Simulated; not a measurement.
# RaSn (CsCl-type structure)

Method: PBE, scalar-relativistic; no spin polarisation; PAW, 600 eV, 8×8×8 k-mesh, Gaussian smearing of 0.05 eV; PAW files: the program's generated set soft_2.

```cif
data_structure
_symmetry_space_group_name_H-M 'Pm-3m'
_symmetry_Int_Tables_number 221
_cell_length_a 4.3718
_cell_length_b 4.3718
_cell_length_c 4.3718
_cell_angle_alpha 90.000
_cell_angle_beta 90.000
_cell_angle_gamma 90.000
_cell_volume 83.56
loop_
_atom_site_label
_atom_site_type_symbol
_atom_site_symmetry_multiplicity
_atom_site_Wyckoff_symbol
_atom_site_fract_x
_atom_site_fract_y
_atom_site_fract_z
_atom_site_occupancy
Ra1 Ra 1 a 0.00000 0.00000 0.00000 1
Sn1 Sn 1 b 0.50000 0.50000 0.50000 1
```

The cell came from substitution into a structure type; no database entry of this phase was matched, which doesn't show that none exists.

**Question.** Which orbitals carry the states at the Fermi level, and how many states are there?

**Answer.** Within 0.1 eV of it: Sn 5p 93 % (shares among the projected shells). The density of states at the Fermi level is about 1.6 states/eV per cell, averaged over 0.3 eV.

Density of states (tetrahedra, averaged over 0.4 eV; states/eV per cell of 2 atoms; energy in eV from the Fermi level):

| E (eV) | DOS |
| --- | --- |
| -7.65 | 0.00 |
| -7.25 | 0.21 |
| -6.85 | 0.57 |
| -6.45 | 3.46 |
| -6.05 | 0.74 |
| -5.65 | 0.01 |
| -5.25 | 0.00 |
| -4.85 | 0.00 |
| -4.45 | 0.00 |
| -4.05 | 0.00 |
| -3.65 | 0.00 |
| -3.25 | 0.00 |
| -2.85 | 0.04 |
| -2.45 | 0.35 |
| -2.05 | 0.77 |
| -1.65 | 2.42 |
| -1.25 | 2.03 |
| -0.85 | 1.55 |
| -0.45 | 1.70 |
| -0.05 | 1.56 |
| 0.35 | 1.62 |
| 0.75 | 2.51 |
| 1.15 | 0.70 |
| 1.55 | 1.44 |
| 1.95 | 2.12 |
| 2.35 | 1.05 |
| 2.75 | 0.71 |

These numbers lack spin–orbit coupling.

Cost: the PBE single point behind this (2 atoms in its input) took 17 s of wall time on 2 threads (processor not recorded). The program was a development build.
